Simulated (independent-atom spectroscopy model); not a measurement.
Calculated for a thin film: kinematic factor at the mean atomic weight, Rutherford cross section in the laboratory frame with L'Ecuyer screening, area = atoms × cross section. Energy loss, isotope splitting and nuclear resonances are left out, resolution is ideal, and atoms about as light as the ion give no peak. Conditions: 0.3 MeV ¹H ions, scattering angle 165°.

**Question.** Which composition gives this spectrum?

```
energy (keV)  relative intensity
       279.5                28.6
       284.1                43.1
       293.2               100.0
```

In this model the signal per atom, relative to the largest, is 0.143 for the peak at 279.5, 0.216 for the peak at 284.1, 1.00 for the peak at 293.2.

A. YbFe₂Ge₂
B. YbFeGe
C. YbFe₆Ge₆
D. YbFe₄Ge₂

**Answer.** A. Assignments: 279.5 Fe, 284.1 Ge, 293.2 Yb. Intensity over signal per atom gives Fe 28.6/0.143 ≈ 200, Ge 43.1/0.216 ≈ 200, Yb 100.0/1.00 ≈ 100, in the ratio 2 : 2 : 1.
